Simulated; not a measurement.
A distorted cell of MoP (WC type, space group P-6m2):

```
CELL_PARAMETERS angstrom
      3.23497     0.00000     0.00000
     -1.61748     2.80157     0.00000
      0.00000     0.00000     3.18157
ATOMIC_POSITIONS crystal
  Mo 0.04166 0.03050 0.02686
  P  0.66667 0.33333 0.50000
```

Computed with r2SCAN (plane waves to 500 eV, PAW, scalar-relativistic). k mesh 13×13×12 (Γ-centred), Fermi-Dirac smearing 0.05 eV. The energy includes the smearing's −TS. Stress and pressure are positive under compression. With partly filled bands, energies and forces of such displacements shift with the k mesh and the smearing. MoP is run without spin polarisation. MoP was relaxed with its symmetry unable to fall.

**Question.** Predict the force on every atom, in eV/Å.

**Answer.** 
```json
[
 {"atom": "Mo1", "Fx": "-1.389", "Fy": "-1.249", "Fz": "-1.183"},
 {"atom": "P2", "Fx": "1.389", "Fy": "1.249", "Fz": "1.183"}
]
```

**Question.** Give the stress tensor in GPa and the pressure.

**Answer.** 
```
    5.6      3.5      2.4
    3.5     -1.6      2.0
    2.4      2.0      3.0
```
The pressure, a third of the trace, is 2.3 GPa.

**Question.** In it atom 1 sits (0.085, 0.085, 0.085) Å away from its relaxed site. What is its energy relative to the relaxed cell?

**Answer.** 159 meV/cell.

(For displaced atoms, the force is minus the slope of the energy, and its curvature is a force constant, which sets phonon frequencies.)
